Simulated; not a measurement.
**A decomposition energy, worked out: Sn2TeO2**

Method: DFT PBE, scalar-relativistic, plane waves, PAW. All cells share a 420 eV cutoff and Γ-centred k meshes spaced at most about 0.3 Å⁻¹ (about 0.25 or finer for metals, 2π included). No spin polarisation.

Energies over the elements count from the elements' standard structures at the same level (O₂ as a molecule), with no fitted energy shifts. The references include grey tin.

These are static total energies at zero pressure. Spin–orbit coupling, which can matter for Te, is left out. The reference form of Te is held partly by dispersion forces, which this level lacks.

A trial structure of Sn2TeO2 (reached from: EuMn2Sb2 type (P-3m1); relaxed: space group P-3m1 (No. 164), a = 4.081 Å, c = 6.738 Å) has a formation energy of -0.768 eV/atom. At its composition the lowest mixture among the elements and 9 reference phases computed alike (others may be missing) consists of these:

| phase | source | ΔE_f (eV/atom) |
| --- | --- | --- |
| SnO2 (P4_2/mnm) | Materials Project | -1.612 |
| SnTe (Fm-3m) | Materials Project | -0.288 |

**Question.** Write the balanced decomposition and find its energy per atom, per formula unit and per mole of formula units.

**Answer.** Balancing Sn, Te and O gives Sn2TeO2 → SnO2 + SnTe. The left side holds 5 atoms, and the products take 3/5 (SnO2) and 2/5 (SnTe) of them. The mixture therefore lies at 3/5 × (-1.612) + 2/5 × (-0.288) = -1.082 eV/atom. The reaction energy is -1.082 − (-0.768) = -0.314 eV/atom. Times 5 atoms that is -1.570 eV per Sn2TeO2, and times 96.485 it is -151 kJ per mole of Sn2TeO2. Decomposition is downhill, so the trial structure is unstable against this mixture.
